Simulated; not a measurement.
# Computed properties of B2O3

B$_{2}$O$_{3}$:
```yaml
crystal:
  lattice:
    - [4.34890, 0.00000, 0.00000]
    - [-2.17445, 3.76626, 0.00000]
    - [0.00000, 0.00000, 8.37062]
  atoms:
    - { symbol: B, position: [0.76769, 0.60156, 0.77479] }
    - { symbol: B, position: [0.39844, 0.16613, 0.10812] }
    - { symbol: B, position: [0.83387, 0.23231, 0.44146] }
    - { symbol: B, position: [0.60156, 0.76769, 0.22521] }
    - { symbol: B, position: [0.16613, 0.39844, 0.89188] }
    - { symbol: B, position: [0.23231, 0.83387, 0.55854] }
    - { symbol: O, position: [0.14697, 0.54914, 0.46027] }
    - { symbol: O, position: [0.45086, 0.59784, 0.79361] }
    - { symbol: O, position: [0.40216, 0.85303, 0.12694] }
    - { symbol: O, position: [0.54914, 0.14697, 0.53973] }
    - { symbol: O, position: [0.59784, 0.45086, 0.20639] }
    - { symbol: O, position: [0.85303, 0.40216, 0.87306] }
    - { symbol: O, position: [0.00000, 0.84084, 0.66667] }
    - { symbol: O, position: [0.15916, 0.15916, 0.00000] }
    - { symbol: O, position: [0.84084, 0.00000, 0.33333] }
```

Space group P3_121 (No. 152); conventional cell a = b = 4.3489 Å, c = 8.3706 Å, α = β = 90.00°, γ = 120.00°.

Method: PBEsol in a plane-wave PAW code. The cell and atoms are relaxed at this level. Other levels are named where they apply.

**Cell and energy**

Volume per atom: 9.14 Å³
Density: 2.53 g/cm³
Formation energy from the elements (no fitted shifts): -2.38 eV/atom

**Electronic structure**

Band gap: 6.37 eV (indirect)
Valence-band maximum: off the standard path, at k = (-0.104, 0.448, 0.417) in fractions of the reciprocal vectors
Conduction-band minimum: on the Γ–A line, 94 % of the way from Γ (2 equivalent valleys)
Smallest direct gap on the standard path: 6.62 eV
Electron effective mass: 1.6 mₑ (isotropic)
HSE06 gap on the PBEsol cell: 8.45 eV

**Mechanics**

- Bulk modulus (Birch–Murnaghan fit) = 35.2 GPa
- Pressure derivative B′ = 8.4
- Elastic constants (relaxed ions, GPa) = C11 = 159, C12 = 41.5, C13 = 5.1, C14 = -10.4, C33 = 49.6, C44 = 41.3
- Mechanical stability = stable (all eigenvalues of C positive)
- Hill bulk and shear moduli = 43.9 and 45.8 GPa
- Young's modulus = 102 GPa
- Poisson's ratio = 0.11
- Debye temperature from the elastic constants = 663 K
- Piezoelectric stress constants (proper, relaxed ions, C/m²) = e11 = -0.23, e12 = e26 = 0.23, e14 = 0.10, e25 = -0.10

**Dielectric response**

Electronic dielectric constant ε∞ (DFPT): 2.90 (xx = yy), 2.85 (zz)
Static dielectric constant ε0 (ions relaxed, cell fixed): 5.58 (xx = yy), 5.31 (zz)
Born charges (a third of the trace): B +2.48, O -1.66 to -1.64 e
Largest static χ(2) component: 4.1 pm/V

**Phonons**

* **Highest zone-centre frequency (without LO–TO term)**: 1455 cm⁻¹
* **Zone-centre stability**: no imaginary mode at Γ

The first step of the workflow began from a Materials Project structure, measured or hypothetical; the Crystallography Open Database files this formula in space group No. 152, but the cells were not matched. Its standing as an ambient phase is unchecked. Symmetry was held in the PBEsol relaxation. Signs of piezoelectric constants follow the polarity of the cell as given. The references are the lowest solids computed at this level, not always the standard phases (solids in place of the gases).

Potentials: the later of the program's two PAW sets.
